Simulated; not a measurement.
AlN in space group P6_3/mmc (No. 194; Al on 2d, N on 2c) under volume change, DFT-LDA with PAW potentials, shape and atoms relaxed at each volume.

```csv
V (Å³/atom),E − E(relaxed) (meV/atom),P (GPa),gap on the k-mesh (eV)
8.672,62.9,25.41,4.12
8.958,26.5,15.64,4.03
9.243,6.3,7.22,3.85
9.529,0.0,0.00,3.62
9.815,5.7,-6.21,3.39
10.101,21.6,-11.48,3.15
10.387,46.2,-15.92,2.91
```

Question: What does a third-order Birch–Murnaghan fit give for V₀, B₀ and B′?

Answer: V₀ = 9.53 Å³/atom, B₀ = 222 GPa, B′ = 4.2.

The workflow started from a Materials Project entry (that database holds measured and hypothetical structures alike); the Crystallography Open Database copy checked does not list it. It is not the phase usual at ambient conditions (wurtzite, space group No. 186). The LDA relaxation kept the symmetry of its start; phonons on a q-mesh show no instability.

Potentials: the later of the program's two PAW sets.
